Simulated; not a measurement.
Lu:
```xyz
3
Lattice="1.7042 0.9839 8.1194 -1.7042 0.9839 8.1194 0.0000 -1.9678 8.1194" Properties=species:S:1:pos:R:3 pbc="T T T"
Lu     0.0000     0.0000     0.0000
Lu     0.0000     0.0000    18.9537
Lu     0.0000     0.0000     5.4046
```

Relaxed with PBEsol. Special points in fractions of this cell's reciprocal vectors: Γ (0.000, 0.000, 0.000); T (0.500, 0.500, 0.500); H2 (0.824, 0.176, 0.500); H0 (0.500, -0.176, 0.176); L (0.500, 0.000, 0.000); S0 (0.338, -0.338, 0.000); S2 (0.662, 0.000, 0.338); F (0.500, 0.000, 0.500).

### Question
List the band energies nearest the Fermi level at these points for the unnamed program at the PBEsol level (PAW).

### Answer
In eV from the Fermi level; about four levels below and three above (degenerate sets whole), none deeper than 8.9 eV; points with the same levels are listed once.

```json
[
 {"k": "Γ", "below": "-4.70 -4.69 -3.56 -3.54", "above": "0.66 0.75 2.03 2.03"},
 {"k": "T", "below": "-4.73 -4.73 -4.72 -4.72 -4.70 -4.69 -2.61", "above": "0.74 1.70 1.74"},
 {"k": "H2", "below": "-0.81 -0.74 -0.59 -0.43", "above": "0.52 0.86 1.14"},
 {"k": "L", "below": "-2.05 -1.72 -0.58 -0.45", "above": "0.08 1.22 1.69"},
 {"k": "S0", "below": "-0.79 -0.70 -0.57 -0.52", "above": "0.55 0.80 1.14"},
 {"k": "F", "below": "-2.16 -1.74 -0.87 -0.18", "above": "0.21 1.55 1.73"}
]
```

Space group R-3m (9R (Sm type)). The first step of the workflow began from a Materials Project structure, measured or hypothetical; the Crystallography Open Database copy checked does not list it. It is not the phase usual at ambient conditions (space group No. 194). Symmetry was held in the PBEsol relaxation; its stability against distortions is not shown here. The workflow began spin-polarised and lost its moments. Scalar-relativistic: spin–orbit coupling is off unless named, which matters more the heavier the elements.

Potentials: the later of the program's two PAW sets.
